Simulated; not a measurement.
Task: Free-standing sheets of FGe2, diamond (111) sheet of 2 bilayers layer and W2CCl2, M2XT2 MXene (fcc sites)-type layer are relaxed with the unnamed program at the r²SCAN+D4 level (PAW), and their levels computed with HSE06. Aligned at the vacuum level, what band offsets and what type of junction result?

Result: FGe2: VBM -7.58, CBM -6.70 eV; W2CCl2: VBM -4.17, CBM -3.67 eV. Valence offset 3.41 eV (W2CCl2 higher), conduction offset 3.04 eV (FGe2 lower): type III (broken gap).

Mismatch of the primitive lattice constants: 4.062 against 3.367 Å, 20.6 %.

Natural alignment of Kohn–Sham levels: no interface dipole, strain or quasiparticle shift.

All cells were relaxed under the symmetry of their starts (and spin orders); stability against distortions was not tested throughout. Rows with no word on spin ran without spin polarisation. Spin–orbit coupling is left out wherever it is not named. Constructed layers (a layer type filled with these elements): FGe2, diamond (111) sheet of 2 bilayers layer; W2CCl2, M2XT2 MXene (fcc sites)-type layer.

Potentials: the later of the program's two PAW sets.
